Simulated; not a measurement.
Each is relaxed and computed with plane-wave PAW PBEsol. Which is the only metal?
(A) MgO, rock salt
(B) WC, rock salt
(C) MgS, rock salt
(D) SiGeC2, P-4m2 (Si on 1a, C on 2g, Ge on 1c)

B, WC, rock salt. WC: metal; MgO: gap 4.62 eV (direct); MgS: gap 2.73 eV (indirect); SiGeC2: gap 1.38 eV (indirect). Typed or built starts, not in the databases checked: SiGeC2, P-4m2 (Si on 1a, C on 2g, Ge on 1c). Not the usual ambient phase: WC, rock salt. All cells were relaxed under the symmetry of their starts (and spin orders); stability against distortions was not tested throughout. Rows with no word on spin ran without spin polarisation. Scalar-relativistic: spin–orbit coupling is off unless named, which matters more the heavier the elements.

Potentials: the earlier of the program's two PAW sets. The files were generated under PBE; for other functionals the program regenerates the frozen cores, and for LDA and PBEsol the local potential too.
